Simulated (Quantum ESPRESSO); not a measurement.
**ScF3 (changed cell): field gradients at the nuclei**

```yaml
crystal:
  lattice:
    - [2.82290, 1.62980, 4.74642]
    - [-2.82290, 1.62980, 4.74642]
    - [0.00000, -3.25960, 4.74642]
  atoms:
    - { symbol: Sc, position: [0.50000, 0.50000, 0.50000] }
    - { symbol: Sc, position: [0.00000, 0.00000, 0.00000] }
    - { symbol: F, position: [0.70891, 0.25000, 0.79109] }
    - { symbol: F, position: [0.29109, 0.75000, 0.20891] }
    - { symbol: F, position: [0.79109, 0.70891, 0.25000] }
    - { symbol: F, position: [0.20891, 0.29109, 0.75000] }
    - { symbol: F, position: [0.25000, 0.79109, 0.70891] }
    - { symbol: F, position: [0.75000, 0.20891, 0.29109] }
```
The cell was made here from a computed Materials Project entry: strained by +2 % along the unique axis and by -1 % across it, atoms relaxed (PBE without dispersion, pw.x of a modified build of Quantum ESPRESSO, symmetry kept). The parent is ScF3 in R-3c; whether this form has been observed was not checked. Stability against distortions was not tested. The run has no spin polarisation.

Convention: |Vzz| is the largest principal value, η_Q = (Vxx − Vyy)/Vzz, |C_Q| = |eQVzz/h|. Cores are frozen. Against all-electron runs on small test molecules, this scheme's |Vzz| missed by −11 % on Sc, −6 to +4 % (−29 % in KF) on F.

Quadrupole moments taken as inputs (sizes, barn, from the tables of PySCF and pymatgen): ⁴⁵Sc 0.22.

**Question.** What do the calculations give at each independent site (field gradients by the PAW reconstruction of the field gradient on a scalar-relativistic PBE ground state (Quantum ESPRESSO, JTH datasets), 22.5 Ha, k-mesh 5×5×5 through Γ)?

**Answer.** 
```
site                        site symmetry  Vzz (10²¹ V/m²)   η_Q  ∣C_Q∣ (MHz)
--------------------------  -------------  ---------------  ----  -----------
Sc (atoms 1, 2)                        -3            -0.44  0.00  2.34 (⁴⁵Sc)
F (atoms 3, 4, 5, 6, 7, 8)              2             6.25  0.04            –
```
